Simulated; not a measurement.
Input file for the program:

Input:
```yaml
crystal:
  lattice:
    - [3.9559495811, 0.0, 0.0]
    - [0.0, 3.9559495811, 0.0]
    - [0.0, 0.0, 3.9559495811]
  atoms:
    - { symbol: La, position: [0.5, 0.5, 0.5] }
    - { symbol: In, position: [0.0, 0.0, 0.0] }
kpoints:
  mp_grid: { grid: [10, 10, 10] }
hamiltonian:
  xc: r2scan
  pseudopotentials: { paw: { folder: ./paw }, kind: paw }
scf:
  occupations: { method: gaussian, width: 0.1 }
relax:
  f_tol: 0.01
  max_steps: 60
  cell: { stress_tol: 0.008 }
output: { eigenvalues: true }
```

Output (shortened):

```
Pseudopotential: La, paw, valence charge 11
Pseudopotential: In, paw, valence charge 13
Functional definition: r2SCAN
Crystal: 2 atoms, lattice volume = 61.909 Å³
Basis set: ecut = 500 eV, 1575 PW (Γ), exchange–correlation on 120×120×120 points (64 copies of the dense FFT grid, shifted against one another)
Bands: 16, of which v1, the nominal top of the filled ones, is band 12 counted from 1 (11 counted from 0)
Symmetry: 48 space group operations
Space group: Pm-3m (ITA 221), of the structure as read, at distance tolerance 4.0e-5 Å
k-points: 56 of 1000
SCF iter   1: F=—  HF=-11878.299733 eV  |F-HF|=—  |Δ(HF+E_count)|=         —  Δρ=3.23e-2  dr2=1.16e0  dr2_τ=8.50e-3  ethr=3.10e-3  ⟨swp⟩=4.0  Hψ=4016  notcnv=0
preconditioner: auto → Resta (q_TF=auto, 2.330 Å⁻¹)
SCF iter   2: F=—  HF=-11878.029921 eV  |F-HF|=—  |Δ(HF+E_count)|=   2.70e-1  Δρ=1.48e-2  dr2=1.51e-1  dr2_τ=2.92e-3  ethr=3.10e-3  ⟨swp⟩=2.9  Hψ=2091  notcnv=0
preconditioner: auto → Kerker (q_TF=auto, 2.330 Å⁻¹)
SCF iter   3: F=—  HF=-11878.028714 eV  |F-HF|=—  |Δ(HF+E_count)|=   1.21e-3  Δρ=6.08e-3  dr2=1.96e-2  dr2_τ=3.96e-4  ethr=6.27e-4  ⟨swp⟩=3.8  Hψ=1614  notcnv=0
SCF iter   4: F=—  HF=-11878.034177 eV  |F-HF|=—  |Δ(HF+E_count)|=   5.46e-3  Δρ=1.55e-3  dr2=1.97e-3  dr2_τ=1.30e-5  ethr=8.18e-5  ⟨swp⟩=3.0  Hψ=1742  notcnv=0
SCF iter   5: F=—  HF=-11878.034773 eV  |F-HF|=—  |Δ(HF+E_count)|=   5.96e-4  Δρ=2.35e-4  dr2=5.80e-5  dr2_τ=2.16e-6  ethr=8.22e-6  ⟨swp⟩=2.0  Hψ=1516  notcnv=0
SCF iter   6: F=—  HF=-11878.034800 eV  |F-HF|=—  |Δ(HF+E_count)|=   2.63e-5  Δρ=6.93e-5  dr2=4.50e-6  dr2_τ=2.05e-7  ethr=2.42e-7  ⟨swp⟩=2.0  Hψ=1575  notcnv=0
SCF iter   7: F=—  HF=-11878.034802 eV  |F-HF|=—  |Δ(HF+E_count)|=   2.44e-6  Δρ=1.98e-5  dr2=2.96e-7  dr2_τ=3.68e-9  ethr=1.88e-8  ⟨swp⟩=3.0  Hψ=1586  notcnv=0
SCF iter   8: F=-11878.034802 eV  HF=-11878.034802 eV  |F-HF|=1.66e-8  |Δ(HF+E_count)|=   3.80e-7  Δρ=4.73e-6  dr2=1.37e-8  dr2_τ=1.75e-10  ethr=4.17e-10  ⟨swp⟩=6.9  Hψ=4706  notcnv=0
SCF 1 converged in 8 iterations: F = -11878.034802 eV  dr2 = 1.37e-8
relax step   1: F+E_penalty+E_count = -11878.03480239 eV  Δ(F+E_penalty+E_count) = +0.000e0 eV  max|allowed force component| = 0.0 eV/Å  Δτ_max = 0.0000 Å  P = +0.093 GPa  Ω = 61.909 Å³  (8 SCF iters, dr2 threshold 1.00e-7 eV, accepted)
Crystal: 2 atoms, lattice volume = 62.049 Å³
iter 1 solved again at ethr=3.49e-8 eV; its pass at ethr=3.10e-3 eV (dr2=8.37e-6 eV) is discarded
SCF iter   1: F=—  HF=-11878.034699 eV  |F-HF|=—  |Δ(HF+E_count)|=         —  Δρ=1.02e-4  dr2=1.11e-5  dr2_τ=2.47e-5  ethr=3.49e-8  ⟨swp⟩=2.6  Hψ=7460  notcnv=0
preconditioner: auto → Kerker (q_TF=auto, 2.329 Å⁻¹)
SCF iter   2: F=—  HF=-11878.034826 eV  |F-HF|=—  |Δ(HF+E_count)|=   1.27e-4  Δρ=6.18e-5  dr2=4.96e-6  dr2_τ=3.54e-8  ethr=3.49e-8  ⟨swp⟩=2.0  Hψ=1575  notcnv=0
SCF iter   3: F=—  HF=-11878.034824 eV  |F-HF|=—  |Δ(HF+E_count)|=   1.28e-6  Δρ=1.72e-5  dr2=3.23e-7  dr2_τ=2.54e-8  ethr=2.07e-8  ⟨swp⟩=2.0  Hψ=1068  notcnv=0
SCF iter   4: F=-11878.034824 eV  HF=-11878.034824 eV  |F-HF|=1.16e-8  |Δ(HF+E_count)|=   2.48e-9  Δρ=5.53e-6  dr2=1.46e-8  dr2_τ=1.06e-9  ethr=8.91e-11  ⟨swp⟩=3.6  Hψ=3940  notcnv=0
SCF 2 converged in 4 iterations: F = -11878.034824 eV  dr2 = 1.46e-8
relax step   2: F+E_penalty+E_count = -11878.03482440 eV  Δ(F+E_penalty+E_count) = -2.201e-5 eV  max|allowed force component| = 0.0 eV/Å  Δτ_max = 0.0000 Å  P = -0.022 GPa  Ω = 62.049 Å³  energy of the carried Pulay correction = -8.587e-6 eV  (4 SCF iters, …
Crystal: 2 atoms, lattice volume = 62.022 Å³
iter 1 solved again at ethr=1.17e-9 eV; its pass at ethr=3.10e-3 eV (dr2=2.82e-7 eV) is discarded
SCF iter   1: F=—  HF=-11878.034823 eV  |F-HF|=—  |Δ(HF+E_count)|=         —  Δρ=1.86e-5  dr2=3.67e-7  dr2_τ=9.20e-7  ethr=1.17e-9  ⟨swp⟩=2.7  Hψ=7398  notcnv=0
preconditioner: auto → Kerker (q_TF=auto, 2.329 Å⁻¹)
SCF iter   2: F=—  HF=-11878.034828 eV  |F-HF|=—  |Δ(HF+E_count)|=   5.09e-6  Δρ=1.24e-5  dr2=1.70e-7  dr2_τ=1.45e-9  ethr=1.17e-9  ⟨swp⟩=2.0  Hψ=1575  notcnv=0
SCF iter   3: F=—  HF=-11878.034828 eV  |F-HF|=—  |Δ(HF+E_count)|=   3.45e-8  Δρ=2.81e-6  dr2=6.61e-9  dr2_τ=9.77e-10  ethr=7.09e-10  ⟨swp⟩=2.0  Hψ=1068  notcnv=0
SCF iter   4: F=-11878.034828 eV  HF=-11878.034828 eV  |F-HF|=1.31e-10  |Δ(HF+E_count)|=  6.60e-10  Δρ=1.00e-6  dr2=5.71e-10  dr2_τ=3.56e-11  ethr=5.07e-12  ⟨swp⟩=5.0  Hψ=3293  notcnv=0
SCF 3 converged in 4 iterations: F = -11878.034828 eV  dr2 = 5.71e-10
relax step   3: F+E_penalty+E_count = -11878.03482796 eV  Δ(F+E_penalty+E_count) = -3.557e-6 eV  max|allowed force component| = 0.0 eV/Å  Δτ_max = 0.0000 Å  P =  0.000 GPa  Ω = 62.022 Å³  energy of the carried Pulay correction = -6.931e-6 eV  (4 SCF iters, …
Crystal: 2 atoms, lattice volume = 62.022 Å³
iter 1 solved again at ethr=7.11e-8 eV; its pass at ethr=3.10e-3 eV (dr2=1.71e-5 eV) is discarded
SCF iter   1: F=—  HF=-11878.034835 eV  |F-HF|=—  |Δ(HF+E_count)|=         —  Δρ=1.35e-6  dr2=9.13e-10  dr2_τ=3.53e-10  ethr=7.11e-8  ⟨swp⟩=3.5  Hψ=7026  notcnv=0
preconditioner: auto → Kerker (q_TF=auto, 2.329 Å⁻¹)
SCF iter   2: F=—  HF=-11878.034833 eV  |F-HF|=—  |Δ(HF+E_count)|=   2.38e-6  Δρ=7.14e-7  dr2=1.78e-10  dr2_τ=4.31e-11  ethr=3.81e-12  ⟨swp⟩=3.2  Hψ=2156  notcnv=0
SCF iter   3: F=—  HF=-11878.034833 eV  |F-HF|=—  |Δ(HF+E_count)|=  2.95e-10  Δρ=2.17e-7  dr2=2.28e-11  dr2_τ=3.25e-12  ethr=7.42e-13 (applied; sched 1.00e-12)  ⟨swp⟩=2.0  Hψ=1572  notcnv=0
SCF iter   4: F=—  HF=-11878.034833 eV  |F-HF|=—  |Δ(HF+E_count)|=  2.91e-11  Δρ=5.29e-8  dr2=2.30e-12  dr2_τ=5.70e-14  ethr=9.50e-14 (applied; sched 1.00e-12)  ⟨swp⟩=2.0  Hψ=1573  notcnv=0
SCF iter   5: F=-11878.034833 eV  HF=-11878.034833 eV  |F-HF|=0.00e0  |Δ(HF+E_count)|=  3.64e-12  Δρ=2.01e-8  dr2=3.16e-13  dr2_τ=3.19e-14  ethr=1.00e-12  ⟨swp⟩=5.3  Hψ=3494  notcnv=0
SCF 4 converged in 5 iterations: F = -11878.034833 eV  dr2 = 3.16e-13
relax step   4: F+E_penalty+E_count = -11878.03483302 eV  Δ(F+E_penalty+E_count) = -5.062e-6 eV  max|allowed force component| = 0.0 eV/Å  Δτ_max = 0.0000 Å  P =  0.000 GPa  Ω = 62.022 Å³  stress off target by 2.41e-4 GPa  SCF on the basis re-selected at this …
basis re-selected at this cell: Δ(F+E_penalty+E_count) = -5.062e-6 eV, ΔP =  0.000 GPa vs the last step
the relaxation is at rest under the 48 symmetry operations that the run kept from its start: a minimum is not shown …
SCF converged after 5 iterations
Stability not checked: this state was not tested for a lower state beside it, because too few of the mixer's solves of this state at the end of the SCF gave a …
Free energy (F): -11878.034833 eV
Harris-Foulkes:  -11878.034833 eV  (|F-HF|=0.00e0)
Internal energy: -11878.028615 eV  (E = F + TS)
E sigma→0 (E₀):  -11878.031724 eV
Entropy (-TS):   -0.006218 eV (-3.109 meV/atom)
Fermi energy:    10.954628 eV
--- Per-component energies (eV) ---
  E_band       = -72.922735
  E_kinetic    = 402.587470
  E_local      = -1389.712632  (includes V_loc(G=0)·N_el)
  E_nonlocal   = 412.175091
  E_hartree    = 548.458635
  E_xc         = -266.758919
  E_vxc        = -252.482728  (∫ρ·V_xc dr)
  E_paw        = -9672.029755  (= ΣΔE_a)
  E_vpaw       = -357.158992  (= ΣTr[D̂ρ^β])
  E_aug_tail   = -0.000117  (compensation charges beyond the density's cutoff)
  E_vtau       = 14.751904  (kinetic-family band-sum trace: ∫τ·v_τ [+ j·A + Jᵃ·Aᵃ] dr)
  E_ewald      = -1913.782162
  E_core_change = 1.033773  (= ΣΔE_core)
  E_smearing   = -0.006218  (= −TS)
  E_closure    =  0.000000  (closes the sum)
  Σ components = -11878.034833   (vs F -11878.034833, Δ=0.00e0)
  [band-id]    e_kinetic+e_local+e_nonlocal+2·e_hartree+e_vxc+e_vpaw+e_augmentation_tail+e_vtau = -72.922733   (vs E_band -72.922735, Δ=2.79e-6)
--- Forces (eV/Å), atoms counted from 1 ---
  atom   1  La     0.00000000     0.00000000     0.00000000
  atom   2  In     0.00000000     0.00000000     0.00000000
  max |Σ_I F_I| component: 0.0 eV/Å
--- Stress (GPa, compression-positive) ---
       -0.000241       0.000000       0.000000
        0.000000      -0.000241       0.000000
        0.000000       0.000000      -0.000241
  P = ⅓ Tr σ = -0.0002 GPa (-0.002 kbar)
--- Band table (eV; the first three rows and the last of 56) ---
  k-point 0: bands = ["-23.2355", "-6.3024", "-6.3024", "-6.3024", "-3.7847", "-3.7847", "-3.7369", "-3.7369", "-3.7369", "3.6272", "10.5492", "10.5492", "12.5443", "12.5443", "12.5443", "12.9203"]
  k-point 1: bands = ["-23.2318", "-6.3600", "-6.3009", "-6.3009", "-3.7839", "-3.7737", "-3.7364", "-3.7337", "-3.7337", "3.7656", "10.5172", "10.5915", "12.4365", "12.4890", "12.4890", "12.9017"]
  k-point 2: bands = ["-23.2221", "-6.5060", "-6.2970", "-6.2970", "-3.7816", "-3.7454", "-3.7353", "-3.7253", "-3.7253", "4.1582", "10.1356", "10.7103", "12.2831", "12.2831", "12.3770", "12.8463"]
  k-point 55: bands = ["-23.1246", "-6.7208", "-6.7208", "-6.7208", "-3.6832", "-3.6832", "-3.6832", "-3.6353", "-3.6353", "7.7790", "8.3467", "8.3467", "8.3467", "12.9484", "12.9484", "12.9484"]
--- Relaxed structure (3 steps of the walk, 3 accepted, 1 SCFs on fresh bases) ---
  F+E_penalty+E_count = -11878.03483302 eV   max|allowed force component| = 0.0 eV/Å   (the final SCF, on the basis selected at the relaxed cell)
  cell:  # Å, volume = 62.0220 Å³
    - [3.958359174128369, 0.0, 0.0]
    - [0.0, 3.958359174128369, 0.0]
    - [0.0, 0.0, 3.958359174128369]
  atoms:
    - { symbol: La, position: [0.5, 0.5, 0.5] }
    - { symbol: In, position: [0.0, 0.0, 0.0] }
```

Cost: around 50 core-seconds (rough) on shared cores.

The workflow started from a Materials Project entry (that database holds measured and hypothetical structures alike); the Crystallography Open Database copy checked does not list it. The cell is of the ordered CsCl (B2) type, with La at the body centre and In at the corners. Whether it is the stable phase at ambient conditions was not checked. The r²SCAN relaxation kept the symmetry of its start; whether a distortion lowers the energy is not shown. Spin–orbit coupling is left out wherever it is not named.

Potentials: the earlier of the program's two PAW sets. The files were generated under PBE; for other functionals the program regenerates the frozen cores, and for LDA and PBEsol the local potential too.

The program is a plane-wave DFT code.
